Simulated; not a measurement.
**AcB2 (AlB2-type structure)**

The computed numbers are results of PBE, scalar-relativistic (no spin polarisation) in a plane-wave PAW code at 600 eV, 12×12×8 k-mesh, Gaussian smearing of 0.05 eV; PAW files: the program's generated set soft_2.

```cif
data_structure
_symmetry_space_group_name_H-M 'P 1'
_symmetry_Int_Tables_number 1
_cell_length_a 3.5929
_cell_length_b 3.5929
_cell_length_c 4.5809
_cell_angle_alpha 90.000
_cell_angle_beta 90.000
_cell_angle_gamma 120.000
_cell_volume 51.21
loop_
_atom_site_label
_atom_site_type_symbol
_atom_site_fract_x
_atom_site_fract_y
_atom_site_fract_z
_atom_site_occupancy
Ac1 Ac 0.00000 0.00000 0.00000 1
B1 B 0.33333 0.66667 0.50000 1
B2 B 0.66667 0.33333 0.50000 1
```

This is a trial structure made by placing the elements on a prototype's sites, so it needn't be the stable form.

At this volume the pressure is -10.2 GPa, so the search was stopped short, and this level's equilibrium lies at a smaller volume.

Path: Γ–M–K–Γ–A–L–H–A | L–M | H–K, with Γ = (0.000, 0.000, 0.000), M = (0.500, 0.000, 0.000), K = (0.333, 0.333, 0.000), A = (0.000, 0.000, 0.500), L = (0.500, 0.000, 0.500), H = (0.333, 0.333, 0.500) in reciprocal vectors of the calculation's cell.

Problem. Is it a metal or an insulator, and if it has a gap, where are the band edges on this path?

Solution. A metal: bands cross the Fermi level.

Bands as a text map, energy in eV from the Fermi level (dashes), each leg drawn with the same width:
```
  5.57 |***    * *      * ***** *     **************** *  ************     
  5.14 | * ** *****      *  *  * *     * ** ***  * *** *   ********        
  4.71 | *** *** ****  *   **   * ** **        ******   *   *  * ***       
  4.29 |* * *****  * **   *  *** *  * * ***********  ** ****    ***********
  3.86 | *** *      *       *  ** **** *           * *****           *     
  3.43 |                   *    ******* *     *     * ****            *    
  3.00 |   *         *            *****      *       * ***             *** 
  2.57 |    *         **  *        **  ******         *  ***              *
  2.14 | ****        * **  **  ****   *                *    *              
  1.71 |*    *          * *  **     **                  **   *             
  1.29 |      ***   *    *        **                          *****        
  0.86 |         * *      *      *    *    ****        *  *                
  0.43 |   *      *     *       *      *  *    ****        **      **      
  0.00 |----*------*-------*---*-*****--**-------*-****--*-----------**----
 -0.43 |***  *  **  *  *    *****    **         *   *   *    *         *   
 -0.86 |********     *     ***         *       *       *      *****     *  
 -1.29 |   *  ***     *   *   *       * *     *      **       *****      **
 -1.71 |  * *    *  ** *** *   *         **  *       * *    ****           
 -2.14 |     *******     *              ************* *   **    *****      
 -2.57 |   *            *       *      *                             *     
 -3.00 |           *      *      *                    **              *    
 -3.43 |    *       *  * *        *   * *                              **  
 -3.86 |             **            * *   *           *  *                **
 -4.29 |     *          *           *     *              *                 
 -4.71 |               *                   ***            ***              
 -5.14 |      *      *                        *     *        *             
 -5.57 |          *****                        **  *          **        ***
 -6.00 |       *****   *                         *              ***   **   
        Γ      M      K      Γ      A      L      H      AL       MH      K
```

With 27 valence electrons in the calculation's cell and no magnetic order, the bands, two electrons each, can't all be full or empty: band theory demands a metal.

Spin–orbit coupling, which matters for such heavy elements, is left out. Spin polarisation wasn't tried.

The PBE single point behind this (3 atoms in its input) took 40 s on 2 threads (processor not recorded). The program was a development build.
